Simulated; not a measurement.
**Calculated with an electronic-structure code: MnF2, settings compared**

The command:

```bash
dft run input.yaml --threads 1 --pin off --max-ram 2560MiB --backend cpu --events-out ev --progress --plain --runs-dir out
```

The input file (plane waves):

```yaml
crystal:
  lattice:
    - [4.94708652, 0.0, 0.0]
    - [0.0, 4.94708652, 0.0]
    - [0.0, 0.0, 3.25197562]
  atoms:
    - { symbol: Mn, position: [0.0, 0.0, 0.0], spin: 4.3 }
    - { symbol: Mn, position: [0.5, 0.5, 0.5], spin: -4.3 }
    - { symbol: F, position: [0.304, 0.304, 0.0] }
    - { symbol: F, position: [0.696, 0.696, 0.0] }
    - { symbol: F, position: [0.804, 0.196, 0.5] }
    - { symbol: F, position: [0.196, 0.804, 0.5] }
kpoints:
  mp_grid: { grid: [4, 4, 6], shift: [0, 0, 0] }
magnetization:
  spin_polarized: true
scf:
  occupations: { method: gaussian, width: 0.0118 }
hamiltonian:
  pseudopotentials: { kind: paw }
  xc: lda
  hubbard:
    projectors: all-electron-ortho-atomic
    sites: [{ species: Mn, l: d, u_eff: 6.57 }]
basis:
  ecutwfc: 420
output:
  forces: true
  stress: true
  eigenvalues: true
  write_density: true
  write_potential: true
  elf: true
  volumetric_format: npy
```

Origin of the cell: a known structure type with other elements, at an estimated volume, so it need not be a known compound.

Output of this run (shortened):

```
SCF iter   1: F=—  HF=-10875.470740 eV  Δρ=3.43e-1  dr2=3.20e2  dr2_m=1.12e1  M=-0.000 μB ∫|m|=4.361 μB  defer=2
SCF iter   2: F=—  HF=-10856.126094 eV  Δρ=9.70e-2  dr2=6.56e0  dr2_m=3.65e0  M=0.000 μB ∫|m|=9.699 μB  defer=220
SCF iter   3: F=—  HF=-10854.940286 eV  Δρ=3.52e-2  dr2=1.82e0  dr2_m=2.11e-2  M=0.000 μB ∫|m|=9.746 μB  defer=220
SCF iter   4: F=—  HF=-10856.025609 eV  Δρ=1.26e-2  dr2=2.61e-1  dr2_m=2.18e-2  M=0.000 μB ∫|m|=9.737 μB  defer=216
SCF iter   5: F=—  HF=-10856.629212 eV  Δρ=7.17e-3  dr2=8.41e-2  dr2_m=1.05e-2  M=0.000 μB ∫|m|=9.758 μB  defer=212
[… 2 lines left out …]
SCF iter   8: F=—  HF=-10857.297960 eV  Δρ=2.14e-4  dr2=1.81e-4  dr2_m=1.09e-6  M=0.000 μB ∫|m|=9.789 μB  defer=206
SCF iter   9: F=—  HF=-10857.298004 eV  Δρ=1.33e-4  dr2=4.10e-5  dr2_m=1.82e-6  M=0.000 μB ∫|m|=9.789 μB  defer=206
SCF iter  10: F=—  HF=-10857.297996 eV  Δρ=3.54e-5  dr2=2.34e-6  dr2_m=4.83e-7  M=0.000 μB ∫|m|=9.789 μB  defer=206
SCF iter  11: F=—  HF=-10857.297997 eV  Δρ=1.10e-5  dr2=1.71e-7  dr2_m=3.83e-8  M=0.000 μB ∫|m|=9.789 μB  defer=206
SCF iter  12: F=-10857.297997 eV  HF=-10857.297997 eV  Δρ=1.29e-6  dr2=5.90e-9  dr2_m=6.00e-11  M=0.000 μB ∫|m|=9.789 μB
SCF 1 converged in 12 iterations: F = -10857.297997 eV  dr2 = 5.90e-9
SCF converged after 12 iterations
Magnetization: 0.0000 μB (29.0000 up, 29.0000 down)
Absolute magnetization: 9.7909 μB (∫|ρ↑−ρ↓|, with the PAW one-centre terms)
Spin contamination: 4.9926 ħ² per cell (⟨S²⟩ above its minimum at these occupations)
Per-site moments (μB) at R_I (Å): [(4.255047, 0.877328), (-4.255047, 0.877328), (-0.020166, 0.877328), (-0.020166, 0.877328), (0.020166, 0.877328), (0.020166, 0.877328)]
Free energy (F): -10857.297997 eV
Harris-Foulkes:  -10857.297997 eV  (|F-HF|=3.29e-9)
Internal energy: -10857.297997 eV  (E = F + TS)
E sigma→0 (E₀):  -10857.297997 eV
Fermi energy:    6.065016 eV
--- Per-component energies (eV) ---
  E_band       = -875.211081
  E_kinetic    = 1413.226821
  E_local      = -7281.838067  (includes V_loc(G=0)·N_el)
  E_nonlocal   = 823.391995
  E_hartree    = 2886.217476
  E_xc         = -527.510131
  E_vxc        = -681.132282  (∫ρ·V_xc dr)
  E_hubbard    = 1.183630  (on-site DFT+U / exact-exchange correction)
  E_vhub       = -31.584350  (the Hubbard potential's part of the band-sum identity)
  E_paw        = -3251.501568  (= ΣΔE_a)
  E_vpaw       = -889.718689  (= ΣTr[D̂ρ^β])
  E_aug_tail   = 0.008013  (compensation charges beyond the density's cutoff)
  E_ewald      = -4921.697078
  E_core_change = 1.220913  (= ΣΔE_core)
  E_smearing   = -0.000000  (= −TS)
[… 5 lines left out …]
  atom   3  F      0.016996     0.016996     0.000000
  atom   4  F     -0.016996    -0.016996     0.000000
  atom   5  F      0.016996    -0.016996     0.000000
  atom   6  F     -0.016996     0.016996     0.000000
  max |Σ_I F_I| component: 0.00e0 eV/Å
--- Stress (GPa, compression-positive) ---
       -3.635347      -0.000001       0.000000
       -0.000001      -3.635347       0.000000
        0.000000       0.000000      -1.745543
  P = ⅓ Tr σ = -3.0054 GPa (-30.054 kbar)
Occupation matrices written to <dir>
```

The same input was run again with these changes:

1. `scf.occupations.method` gaussian → methfessel_paxton; `scf.occupations.width` 0.0118 → 0.025
2. `scf.mixing.algorithm` default → msr1; `scf.mixing.beta` default → 0.9; `scf.mixing.ndim` default → 4
3. `basis.xc_grid` default → 1; `basis.ecutwfc` 420 → "44.1 Ry"
4. `basis.ecutrho_ratio` default → 4; `hamiltonian.hubbard` { projectors: all-electron-ortho-atomic, sites: [{ species: Mn, l: d, u_eff: 6.57 }] } → { sites: [{ species: Mn, l: d, u_eff: 5.0 }], double_counting: fll }

| run | end | SCF iterations | P (GPa) | max force component (eV/Å) | moment (μB) | ΔE(σ→0) (meV/atom) |
| --- | --- | --- | --- | --- | --- | --- |
| base | converged | 12 | -3.01 | 0.017 | 0.00 | 0 |
| 1 | converged | 13 | -3.01 | 0.017 | 0.00 | 0.00 |
| 2 | converged | 59 | -3.01 | 0.017 | 0.00 | 0.00 |
| 3 | converged | 12 | -2.99 | 0.017 | 0.00 | -5.92 |
| 4 | converged | 12 | -3.92 | 0.022 | 0.00 | – |

Energies are compared only where functional, datasets, charge and starting cell are the same.

Caveats of the base run: one start, so the magnetic state may not be the lowest.

The base run took 8.8 s on 1 thread of Intel(R) Xeon(R) 6975P-C (Granite Rapids), with other jobs on the host, peak memory 0.53 GiB, from the program's own first density.
